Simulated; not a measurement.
Q: Band gap from PBEsol minus that from r²SCAN (eV), each on its own relaxed cell (plane waves, PAW; no spin–orbit coupling, no Hubbard U), over 15 phases of the class «oxides of main-group elements» (metals, but also boron, silicon and carbon): what sign and size do you expect?

A: Mean -0.85 eV, median -0.87 eV, mean absolute 0.85 eV; eight in ten lie between -1.12 and -0.59 eV, and 0 % are above zero.

Some cases that may be named, with their rank among the 15 from the lowest: MgO, rock salt -1.06 eV (rank 4); B2O3, P3_121 (B on 6c, O on 6c, O on 3a) -0.98 eV (rank 5); SiCO4, I-4 (Si on 2a, C on 2c, O on 8g) -0.94 eV (rank 6).

The phases are those computed here (of each formula those with measured values and the lowest at some level), not a balanced benchmark, and neither functional is the truth. Pairs that end in unlike spin orders or unlike minima (c/a over 6 % apart, 30 % for weakly bound crystals), magnets with 4f shells, solids of gases and phases set aside for tests are left out.

Typed or built starts, not in the databases checked: SiCO4, I-4 (Si on 2a, C on 2c, O on 8g). Standing as an ambient phase not checked: B2O3, P3_121 (B on 6c, O on 6c, O on 3a). All cells were relaxed under the symmetry of their starts (and spin orders); stability against distortions was not tested throughout.

Potentials: the earlier of the program's two PAW sets. The files were generated under PBE; for other functionals the program regenerates the frozen cores, and for LDA and PBEsol the local potential too.

The program is a plane-wave DFT code.
